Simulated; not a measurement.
Harmonic vibrational thermodynamics of Si (diamond, Fd-3m) at fixed volume, PBEsol (plane waves, PAW). The rows extrapolate the 0 K crystal and know nothing of melting or changes of phase.

```csv
T (K),F_vib (meV/atom),S (J/K per mol of atoms),C_V (J/K per mol of atoms)
50,60.6,1.0,2.6
100,___,4.4,___
200,50.5,12.5,15.9
300,___,___,20.0
400,9.9,25.9,21.9
600,___,___,23.5
800,-134.0,42.0,24.1
1000,-226.8,47.4,24.4
```

Some entries are withheld; supply them.


- 100, C_V (J/K per mol of atoms): 7.8
- 100, F_vib (meV/atom): 59.3
- 600, F_vib (meV/atom): -53.9
- 600, S (J/K per mol of atoms): 35.1
- 300, F_vib (meV/atom): 33.6
- 300, S (J/K per mol of atoms): 19.8

The cell was relaxed with PBEsol under the symmetry of its start; phonons on a q-mesh show no instability.

Potentials: the earlier of the program's two PAW sets. The files were generated under PBE; for other functionals the program regenerates the frozen cores, and for LDA and PBEsol the local potential too.
